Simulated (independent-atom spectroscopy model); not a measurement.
Calculated: angle-resolved photoelectron peak ratio of a uniform film on a substrate, with effective attenuation lengths from TPP-2M inelastic mean free paths (nominal band gaps) corrected for elastic scattering by the single-scattering albedo, Dirac-Hartree-Slater cross sections, magic-angle geometry in the dipole approximation. Angles are from the surface normal. Film MoS₂ (4.95 g/cm³) on SrTiO₃ (5.12 g/cm³), photon energy 9251.7 eV, peaks S 1s (film) and Ti 1s (substrate).

Attenuation lengths: 8.76 nm for the film peak in the film, 5.84 nm for the substrate peak in the film and 5.83 nm in the substrate.

Question: The model is R = R∞·[1 − exp(−d/(L_f cos θ))]/exp(−d/(L_s cos θ)), with L_f and L_s the lengths of the film and substrate peaks in the film, and R∞ = 1.038 the ratio of the two bulk signals. How thick is the film?

| emission angle (°) | film/substrate ratio |
| --- | --- |
| 0 | 2.70 |
| 10 | 2.78 |
| 20 | 3.07 |
| 30 | 3.66 |
| 40 | 4.84 |
| 45 | 5.89 |
| 50 | 7.53 |
| 55 | 10.3 |

Answer: d = 8.4 nm. At normal emission 1 − exp(−d/L_f) = 0.617 and exp(−d/L_s) = 0.238, which gives R ≈ 2.70.
